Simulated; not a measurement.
VSi$_{2}$ in space group P6_422 (No. 181; Si on 6i, V on 3c) at seven volumes, plane-wave PAW PBE, shape and atoms relaxed at each. One row is withheld.

```tsv
V (Å³/atom)	P (GPa)
11.621	20.09
12.004	12.29
12.387	?
12.770	0.00
13.153	-4.80
13.536	-8.88
13.920	-12.34
```

**Question.** Fit the shown pressures and predict the withheld one.

**Answer.** P = (3/2)B₀(x^(7/2) − x^(5/2))[1 + (3/4)(B′ − 4)(x − 1)] with x = (V₀/V)^(2/3). Least squares on the six rows gives V₀ = 12.770 Å³/atom, B₀ = 173 GPa, B′ = 4.40. At V = 12.387, x = 1.0205 and P = 5.63 GPa. The run itself gave 5.65 GPa.

The workflow started from an entry of the Crystallography Open Database (COD). Whether it is the stable phase at ambient conditions was not checked. The cell was relaxed with PBE under the symmetry of its start; its stability against distortions is not shown here. The workflow began spin-polarised and lost its moments.

Potentials: the later of the program's two PAW sets.
